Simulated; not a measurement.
A run. Input:

Input:
```yaml
crystal:
  lattice:
    - [4.0429638154, 0.0, 0.0]
    - [-2.0214819077, 3.5013093707, 0.0]
    - [0.0, 0.0, 4.9056524003]
  atoms:
    - { symbol: Al, position: [0.0, 0.0, 0.0] }
    - { symbol: Al, position: [0.3333333333, 0.6666666667, 0.6476094918] }
    - { symbol: Al, position: [0.6666666667, 0.3333333333, 0.3523905082] }
    - { symbol: Ni, position: [0.3333333333, 0.6666666667, 0.1465651639] }
    - { symbol: Ni, position: [0.6666666667, 0.3333333333, 0.8534348361] }
kpoints:
  mp_grid: { grid: [12, 12, 9] }
basis: { xc_grid: 2 }
hamiltonian:
  xc: pbe
  pseudopotentials: { kind: paw }
scf:
  occupations: { method: gaussian, width: 0.1 }
checkpoint: { read: metal.run }
output: { write_density: true, elf: true, volumetric_format: npy }
```

Output (shortened):

```
Pseudopotentials: kind: paw
Pseudopotential: Al, paw, valence charge 3
Pseudopotential: Ni, paw, valence charge 18
Functional definition: PBE
Crystal: 5 atoms, lattice volume = 69.443 Å³
Basis set: ecut = 420 eV, 1373 PW (Γ), exchange–correlation on 60×60×72 points (8 copies of the dense FFT grid, shifted against one another)
Bands: 33, of which v1, the nominal top of the filled ones, is band 23 counted from 1 (22 counted from 0)
Symmetry: 12 space group operations
Space group: P-3m1 (ITA 164), of the structure as read, at distance tolerance 4.1e-5 Å
k-points: 143 of 1296
Initial density: read from a saved state, or passed on in memory by an earlier SCF of this step, an earlier step, the calling program or the single point that …
Stability of the state it starts from, as read at its close in the unpolarized treatment …
Initial wavefunctions: pseudopotential atomic-orbital guess
Eigensolver: davidson
Functional: x = pbe(κ = 0.804, μ = 0.2195149727645171), c = pbe(β = 0.06672455060314922)
iter 1 solved again at ethr=7.68e-7 eV; its pass at ethr=3.10e-3 eV (dr2=3.46e-4 eV) is discarded
SCF iter   1: F=—  HF=-13295.015766 eV  |F-HF|=—  |Δ(HF+E_count)|=         —  Δρ=8.19e-7  dr2=5.26e-10  ethr=7.68e-7  ⟨swp⟩=2.4  Hψ=31735  notcnv=0
all-band conjugate gradients solve this SCF's bands
preconditioner: auto → Kerker (q_TF=auto, 2.538 Å⁻¹)
SCF iter   2: F=—  HF=-13295.015767 eV  |F-HF|=—  |Δ(HF+E_count)|=   1.56e-6  Δρ=3.64e-7  dr2=7.92e-11  ethr=1.17e-12  ⟨swp⟩=8.3  Hψ=22514  notcnv=0
SCF iter   3: F=-13295.015767 eV  HF=-13295.015767 eV  |F-HF|=2.91e-11  |Δ(HF+E_count)|=  5.46e-12  Δρ=2.24e-7  dr2=3.15e-11  ethr=1.00e-12  ⟨swp⟩=1.0  Hψ=10026  notcnv=0
SCF 1 converged in 3 iterations: F = -13295.015767 eV  dr2 = 3.15e-11
SCF converged after 3 iterations
Free energy (F): -13295.015767 eV
Harris-Foulkes:  -13295.015767 eV  (|F-HF|=2.91e-11)
Internal energy: -13295.009505 eV  (E = F + TS)
E sigma→0 (E₀):  -13295.012636 eV
Entropy (-TS):   -0.006262 eV (-1.252 meV/atom)
Fermi energy:    10.987990 eV
--- Per-component energies (eV) ---
  E_band       = -774.202635
  E_kinetic    = 642.027109
  E_local      = -10297.860599  (includes V_loc(G=0)·N_el)
  E_nonlocal   = 1299.665444
  E_hartree    = 4478.308930
  E_xc         = -291.998777
  E_vxc        = -309.833080  (∫ρ·V_xc dr)
  E_paw        = -4663.176675  (= ΣΔE_a)
  E_vpaw       = -1064.819949  (= ΣTr[D̂ρ^β])
  E_aug_tail   = 0.000992  (compensation charges beyond the density's cutoff)
  E_ewald      = -4461.975929
  E_smearing   = -0.006262  (= −TS)
  E_closure    = 0.000000  (closes the sum)
  Σ components = -13295.015767   (vs F -13295.015767, Δ=0.00e0)
  [band-id]    e_kinetic+e_local+e_nonlocal+2·e_hartree+e_vxc+e_vpaw+e_augmentation_tail = -774.202224   (vs E_band -774.202635, Δ=4.11e-4)
--- Band table (eV; the first three rows and the last of 143) ---
  k-point 0: bands = ["-92.3406", "-92.3362", "-52.7741", "-52.7613", "-52.7353", "-52.7353", "-52.7168", "-52.7168", "0.5882", "5.8615", "6.2210", "7.5347", "7.5347", "8.1157", "8.1157", "8.9412", "8.9412", "9.3113", "9.3870", "9.3870", "9.7430", "12.2201", "12.2201", "14.0714", "14.0714", "15.1983", "15.4804", "17.7458", "17.7532", "17.7532", "18.0967", "18.0967", "19.1858"]
  k-point 1: bands = ["-92.3406", "-92.3362", "-52.7741", "-52.7613", "-52.7353", "-52.7353", "-52.7168", "-52.7168", "0.6627", "5.1464", "6.7495", "7.5235", "7.5235", "8.1045", "8.1045", "8.9639", "8.9639", "9.1755", "9.3927", "9.3927", "10.2114", "12.3008", "12.3008", "14.1023", "14.1023", "15.1980", "15.5052", "17.1047", "17.1047", "17.6121", "17.6247", "17.6247", "19.2142"]
  k-point 2: bands = ["-92.3406", "-92.3362", "-52.7741", "-52.7613", "-52.7353", "-52.7353", "-52.7168", "-52.7168", "0.8829", "4.2377", "7.1724", "7.4962", "7.4962", "8.0760", "8.0760", "9.0294", "9.0294", "9.0770", "9.3967", "9.3967", "11.2189", "12.5414", "12.5414", "14.1856", "14.1856", "15.1811", "15.5983", "16.1920", "16.1920", "16.8216", "16.8216", "17.2734", "18.3006"]
  k-point 142: bands = ["-92.3384", "-92.3384", "-52.7702", "-52.7702", "-52.7382", "-52.7238", "-52.7238", "-52.7143", "5.2215", "5.3147", "5.3147", "6.0353", "6.0353", "6.7566", "8.3992", "8.3992", "8.5032", "9.1064", "9.2397", "9.2397", "9.3902", "9.6677", "9.6677", "10.8983", "16.6712", "17.3974", "17.3974", "18.5254", "18.5254", "19.1869", "19.3370", "19.3370", "19.5838"]
  band table: 33 of 33 bands, residual norms ≤ 1.0e-3 eV
```

Cost: around 22 core-seconds (rough) on shared cores.

The workflow started from a Materials Project entry (that database holds measured and hypothetical structures alike); the Crystallography Open Database copy checked does not list it. Whether it is the stable phase at ambient conditions was not checked. The cell keeps a stress of up to 0.2 GPa. The PBE relaxation kept the symmetry of its start; of distortions, only those at the zone centre were tested. The run is not spin-polarised. Axis ratios of metals converge slowly with the k-mesh, so a and c are less sure than the volume.

Potentials: the later of the program's two PAW sets.

The program is a plane-wave DFT code.
